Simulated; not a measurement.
BAs:
```xyz
2
Lattice="0.0000 2.3839 2.3839 2.3839 0.0000 2.3839 2.3839 2.3839 0.0000" Properties=species:S:1:pos:R:3 pbc="T T T"
B      3.5758     3.5758     3.5758
As     0.0000     0.0000     0.0000
```

PBEsol (plane waves, PAW) gives a gap of 1.08 eV without spin–orbit coupling, maximum at Γ, minimum on the Γ–X line, 80 % of the way from Γ.

Problem. What happens when spin–orbit coupling is switched on?

Solution. The gap drops by 0.07 eV, to 1.01 eV; maximum at Γ, minimum on the Γ–X line, 80 % of the way from Γ.

Problem. How large is the spin–orbit splitting of the valence top at Γ?

Solution. The fourfold level lies 0.21 eV above the split-off pair.

Space group F-43m (zinc blende). The cell was relaxed with PBEsol under the symmetry of its start.

Potentials: the earlier of the program's two PAW sets. The files were generated under PBE; for other functionals the program regenerates the frozen cores, and for LDA and PBEsol the local potential too.
